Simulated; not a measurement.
Li3Sb (space group Fm-3m)

```
Li3Sb
1.0
    0.00000     3.27246     3.27246
    3.27246     0.00000     3.27246
    3.27246     3.27246     0.00000
Li Sb
3 1
Direct
  0.50000   0.50000   0.50000
  0.75000   0.75000   0.75000
  0.25000   0.25000   0.25000
  0.00000   0.00000   0.00000
```

Tetragonal (Bain) path: ratio = (stretch along [001]) / (stretch normal to [001]), with the cubic cell at 1. The volume and the fractional atomic positions are held.

These are r2SCAN (plane waves to 500 eV, PAW, scalar-relativistic) values and carry that method's errors. Compression counts positive. Meshes differ from point to point; differences under 1 meV/atom mean nothing. k meshes: 12×12×12, 13×13×13, 14×14×14. σ∥ − σ⊥ is the stress along the axis minus that across it. Li3Sb was relaxed with its symmetry unable to fall. Spin-orbit coupling is left out, though Sb is heavy.

| ratio | σ∥ − σ⊥ (GPa) |
|---|---|
| 0.660 | 20.7 |
| 0.694 | 16.1 |
| 0.707 | 14.7 |
| 0.729 | 12.5 |
| 0.763 | 9.6 |
| 0.797 | 7.2 |
| 0.831 | 5.4 |
| 0.866 | 3.9 |
| 0.900 | 2.6 |
| 0.934 | 1.6 |
| 0.969 | 0.7 |
| 1.000 | 0.0 |
| 1.003 | -0.1 |
| 1.037 | -0.8 |
| 1.071 | -1.6 |
| 1.106 | -2.3 |
| 1.140 | -3.1 |

Question: What shear constant C′ = (C11 − C12)/2 does the path give near ratio 1?

Answer: 11 GPa. Near ratio 1, σ∥ − σ⊥ = −2C·ln(ratio) (stress along the axis minus across it, compression positive) and E = (2/3)·V·C·ln²(ratio), C being this constant.

(A scan under strain: stresses follow from slopes of the energy per volume, elastic moduli from its curvatures.)
